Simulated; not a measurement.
TaAgS3:
```xyz
10
Lattice="1.6935 -7.0684 0.0000 1.6935 7.0684 0.0000 0.0000 0.0000 7.7817" Properties=species:S:1:pos:R:3 pbc="T T T"
Ag     1.6935     7.0677     5.9119
Ag     1.6935    -7.0677     2.0210
S      1.6935     5.6016     0.0763
S      1.6935    -5.6016     3.9672
S      1.6935     2.4518     6.4629
S      1.6935    -2.4518     2.5720
Ta     1.6935    -3.3549     0.0764
Ta     1.6935     3.3549     3.9673
S      1.6935     2.4519     1.4718
S      1.6935    -2.4519     5.3626
```

This is the r²SCAN-relaxed structure.

Problem. All from plane-wave PAW r²SCAN, unless another level is named. Predict the electronic character.

Solution. no gap, with almost no states at the Fermi level (zero-gap or semimetallic).

Problem. Predict the formation energy from the elements (no fitted shifts).

Solution. -0.80 eV/atom.

Space group Cmc2₁, with the atoms very close to Cmcm positions. The workflow started from an entry of the Crystallography Open Database (COD), which files this formula under 2 space groups. Whether it is the stable phase at ambient conditions was not checked. The r²SCAN relaxation kept the symmetry of its start; its stability against distortions is not shown here. The run is not spin-polarised. The references are the lowest solids computed at this level, not always the standard phases. Scalar-relativistic: spin–orbit coupling is off unless named, which matters more the heavier the elements.

Potentials: the later of the program's two PAW sets. The files were generated under PBE; for other functionals the program regenerates the frozen cores, and for LDA and PBEsol the local potential too.
